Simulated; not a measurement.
**Sr4TmSi: a bulk modulus from differences**

The cell was found from a structure generator's guess, not taken from experiment.

Method: DFT PBE, scalar-relativistic, plane waves, PAW, and for the lanthanide a 4f-in-core norm-conserving potential. The final run on the 6-atom cell used 690 eV, a Γ-centred 6×6×6 mesh, 0.10 eV smearing and no spin polarisation.

```cif
data_structure
_symmetry_space_group_name_H-M 'R-3m:H'
_symmetry_Int_Tables_number 166
_cell_length_a 5.7775
_cell_length_b 5.7775
_cell_length_c 26.0709
_cell_angle_alpha 90.000
_cell_angle_beta 90.000
_cell_angle_gamma 120.000
_cell_volume 753.65
loop_
_atom_site_label
_atom_site_type_symbol
_atom_site_symmetry_multiplicity
_atom_site_Wyckoff_symbol
_atom_site_fract_x
_atom_site_fract_y
_atom_site_fract_z
_atom_site_occupancy
Sr1 Sr 6 c 0.00000 0.00000 0.70509 1
Sr2 Sr 6 c 0.00000 0.00000 0.88186 1
Tm1 Tm 3 b 0.66667 0.33333 0.83333 1
Si1 Si 3 a 0.00000 0.00000 0.00000 1
```

The cell was set to several volumes, with shape and atoms relaxed at each where symmetry leaves them free. Pressure is positive in compression, and energies count from the lowest row. No row has a gap on its mesh.

```csv
row,V (Å³/atom),P (GPa),ΔE (meV/atom)
1,36.845,3.06,44.0
2,38.101,2.14,23.7
3,39.357,?,?
4,40.614,0.62,2.4
5,41.870,0.00,0.0
6,43.126,-0.54,2.1
7,44.382,-1.02,8.2
8,46.057,-1.55,21.6
```

Question: Find B = −V·ΔP/ΔV from rows 4 and 6 and from rows 1 and 2, and from the two its slope B′ and its value B0 at zero pressure.

Answer: Rows 4 and 6 give −(40.614 + 43.126)/2 × (-0.54 − (0.62))/(43.126 − 40.614) = 19.3 GPa at a mean pressure of 0.04 GPa. Rows 1 and 2 give −(36.845 + 38.101)/2 × (2.14 − (3.06))/(38.101 − 36.845) = 27.4 GPa at a mean pressure of 2.60 GPa. So B′ = (27.4 − 19.3)/(2.60 − (0.04)) = 3.16 and B0 = 19.3 − 3.16 × (0.04) = 19.2 GPa. A third-order Birch–Murnaghan fit to all the energies gives B0 = 19.2 GPa and B′ = 3.4.

Question: Estimate the pressure and energy of row 3.

Answer: From row 5, V0 = 41.870 × (1 + (0.00)/19.2) = 41.870 Å³/atom. Murnaghan's form P = (B0/B′)·[(V0/V)^B′ − 1] gives (19.2/3.16) × [(41.870/39.357)^3.16 − 1] = 1.31 GPa; the computed pressure is 1.33 GPa, so the estimate is off by -0.02 GPa. The work of compression from row 4, with the mean of the two pressures, gives ΔE = 2.4 + (1.31 + 0.62)/2 × (40.614 − 39.357)/160.2 × 1000 = 10.0 meV/atom (1 eV/Å³ = 160.2 GPa); the computed value is 10.1 meV/atom.

All volumes keep the k mesh of the relaxed cell. Symmetry constrained the relaxation, so the result can be a saddle point.

The lanthanide is trivalent by construction, without f bands, f moments or other valences.

Timing: 9 of the runs behind this (inputs of 6 atoms; 1 unconverged or failed) lasted 74 s to 2.9 min of wall time each (median 86 s), on one thread of Arm Neoverse V2. For example: PBE fixed-volume relaxation (7 runs), 74 s to 2 min each; PBE cell relaxation, 2.9 min. Launch command: `dft run input.yaml --threads 1 --pin off --max-ram 2816MiB --backend cpu --events-out ev --progress --plain --runs-dir out`. The times give a sense of scale, and aren't a controlled comparison. The hosts were shared with other jobs. The program was a development build.
